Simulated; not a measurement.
Starting cell, ZrO₂ (space group Pnma):

```yaml
crystal:
  lattice:
    - [7.58045, 0.00000, 0.00000]
    - [0.00000, 3.39862, 0.00000]
    - [0.00000, 0.00000, 5.34845]
  atoms:
    - { symbol: Zr, position: [0.83070, 0.25000, 0.14527] }
    - { symbol: Zr, position: [0.16930, 0.75000, 0.85473] }
    - { symbol: Zr, position: [0.66930, 0.75000, 0.64527] }
    - { symbol: Zr, position: [0.33070, 0.25000, 0.35473] }
    - { symbol: O, position: [0.11057, 0.25000, 0.10707] }
    - { symbol: O, position: [0.88943, 0.75000, 0.89293] }
    - { symbol: O, position: [0.38943, 0.75000, 0.60707] }
    - { symbol: O, position: [0.61057, 0.25000, 0.39293] }
    - { symbol: O, position: [0.35855, 0.75000, 0.12794] }
    - { symbol: O, position: [0.64145, 0.25000, 0.87206] }
    - { symbol: O, position: [0.14145, 0.25000, 0.62794] }
    - { symbol: O, position: [0.85855, 0.75000, 0.37206] }
```

The atoms are displaced by Q × the pattern below (from a DFPT mode at Γ, largest move 1; Q in Å), at fixed cell.

| atom | x | y | z |
|---|---|---|---|
| Zr1 | 0.000 | 0.071 | 0.000 |
| Zr2 | 0.000 | 0.071 | 0.000 |
| Zr3 | 0.000 | 0.071 | 0.000 |
| Zr4 | 0.000 | 0.071 | 0.000 |
| O5 | 0.000 | 0.597 | 0.000 |
| O6 | 0.000 | 0.597 | 0.000 |
| O7 | 0.000 | 0.597 | 0.000 |
| O8 | 0.000 | 0.597 | 0.000 |
| O9 | 0.000 | -1.000 | 0.000 |
| O10 | 0.000 | -1.000 | 0.000 |
| O11 | 0.000 | -1.000 | 0.000 |
| O12 | 0.000 | -1.000 | 0.000 |

All values below come from LDA (plane waves to 420 eV, PAW, scalar-relativistic). k mesh 4×8×5 (Γ-centred), Fermi-Dirac smearing 0.05 eV. Energies are smeared free energies. This structure of ZrO2 comes from the Materials Project and wasn't matched to a measured cell, so whether it has been observed is unchecked; the measured ambient cells at hand have space group No. 14 or 29 or 137 or 225. ZrO2 is run without spin polarisation. ZrO2 was relaxed with its symmetry unable to fall. ΔE is measured from the undisplaced structure.

| Q (Å) | ΔE (meV/cell) |
|---|---|
| -0.180 | 1545 |
| -0.150 | 1069 |
| -0.120 | 683 |
| -0.090 | withheld |
| -0.060 | 170 |
| -0.030 | 42 |
| 0.000 | 0 |
| 0.030 | 42 |
| 0.060 | 170 |
| 0.090 | withheld |
| 0.120 | 683 |
| 0.150 | 1069 |
| 0.180 | 1545 |

Q: Fit an even polynomial form (powers 2, 4) to the given rows and predict ΔE at Q = -0.090.

A: Least squares on the 11 given rows: ΔE = (47180)·Q² + (15510)·Q⁴, in meV/cell with Q in Å; root-mean-square residual 0.3 meV/cell. At -0.090 the fit gives 383 meV/cell; the calculation gives 383 meV/cell, the same to the digits shown. The quadratic term alone would give 382 meV/cell.

(A displaced cell: forces are minus the slopes of the energy, force constants its curvatures, and phonons follow from these.)
